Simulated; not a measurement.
Relaxed-ion elastic tensor of ZnCu2GeS4 in space group I-4 (No. 82; Pearson symbol tI16) in GPa (Voigt order), r²SCAN in a plane-wave PAW code; density 4.41 g/cm³, 18.53 Å³ per atom.

|  | 1 | 2 | 3 | 4 | 5 | 6 |
|---|---|---|---|---|---|---|
| 1 | 113 | 66.4 | 67.9 | 0.0 | 0.0 | 0.5 |
| 2 | 66.4 | 113 | 67.9 | 0.0 | 0.0 | -0.5 |
| 3 | 67.9 | 67.9 | 115 | 0.0 | 0.0 | 0.0 |
| 4 | 0.0 | 0.0 | 0.0 | 51.8 | 0.0 | 0.0 |
| 5 | 0.0 | 0.0 | 0.0 | 0.0 | 51.8 | 0.0 |
| 6 | 0.5 | -0.5 | 0.0 | 0.0 | 0.0 | 52.5 |

### Question
Is the crystal mechanically stable?

### Answer
Yes: the smallest eigenvalue of C is 46.0 GPa.

### Question
Work out the Voigt, Reuss and Hill averages.

### Answer
K_V = 82.9, K_R = 82.9, K_H = 82.9; G_V = 40.5, G_R = 34.8, G_H = 37.7 GPa.

### Question
Give Young's modulus, Poisson's ratio, Pugh's ratio and the universal anisotropy index.

### Answer
E = 9KG/(3K + G) = 98.1 GPa; ν = 0.30; K/G = 2.20 (ductile by the Pugh limit of 1.75); A_U = 5G_V/G_R + K_V/K_R − 6 = 0.82.

### Question
Estimate the sound speeds and the Debye temperature.

### Answer
v_l = √((K + 4G/3)/ρ) = 5500 m/s, v_t = √(G/ρ) = 2920 m/s, mean 3270 m/s; Θ = (h/k)(3n/4πV)^(1/3) v_m = 368 K.

### Question
Solve the Christoffel equation for the three sound speeds along x, y, z.

### Answer
Eigenvalues of C_ijkl n_j n_l equal ρv² (piezoelectric stiffening left out). In km/s, slowest first: x 3.43, 3.45, 5.07; y 3.43, 3.45, 5.07; z 3.43, 3.43, 5.11.

### Question
How much does each axis shrink under pressure?

### Answer
Linear compressibilities β_i = Σ_j S_ij (j = 1 to 3): x 4.1, y 4.1, z 3.9 per TPa.

Symmetry was held in the r²SCAN relaxation. No spin polarisation was allowed.

Potentials: the later of the program's two PAW sets.
